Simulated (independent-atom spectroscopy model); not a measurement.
## X-ray reflectivity of WS₂ / MgO

Model calculation of the specular X-ray reflectivity by Parratt recursion with Névot-Croce roughness and Henke factors; no beam divergence or background; θ is the grazing angle of incidence, not 2θ. Photon energy 8047.8 eV; layers from the top.

| layer | density (g/cm³) | thickness (nm) | roughness of its top (nm) |
| --- | --- | --- | --- |
| WS₂ | 7.17 | 5.54 | 0.49 |
| MgO | 3.58 | substrate | 0.2 |

(θ (°), log₁₀ R): (0.100, -0.02), (0.150, -0.03), (0.200, -0.04), (0.250, -0.07), (0.300, -0.39), (0.350, -0.65), (0.400, -0.86), (0.450, -1.07), (0.500, -1.28), (0.550, -1.50), (0.600, -1.74), (0.650, -2.00), (0.700, -2.28), (0.750, -2.60), (0.800, -2.95), (0.850, -3.28), (0.900, -3.44), (0.950, -3.40), (1.000, -3.30), (1.050, -3.23), (1.100, -3.20), (1.150, -3.20), (1.200, -3.24), (1.250, -3.32), (1.300, -3.42), (1.350, -3.55), (1.400, -3.73), (1.450, -3.94), (1.500, -4.22), (1.550, -4.57), (1.600, -5.04), (1.650, -5.38), (1.700, -5.14), (1.750, -4.84), (1.800, -4.65), (1.850, -4.54), (1.900, -4.49), (1.950, -4.48), (2.000, -4.51), (2.050, -4.57), (2.100, -4.67), (2.150, -4.80), (2.200, -4.98), (2.250, -5.21), (2.300, -5.52), (2.350, -5.98), (2.400, -6.67), (2.450, -6.70), (2.500, -6.14), (2.550, -5.83), (2.600, -5.65), (2.650, -5.55), (2.700, -5.50), (2.750, -5.50), (2.800, -5.52), (2.850, -5.58), (2.900, -5.67), (2.950, -5.79), (3.000, -5.93), (3.050, -6.10)

The reflectivity stays below one half from 0.3° on. Away from its ends the grid shows 3 minima deeper than 0.02 in log₁₀ R, and log₁₀ R is -6.1 at 3.05°.
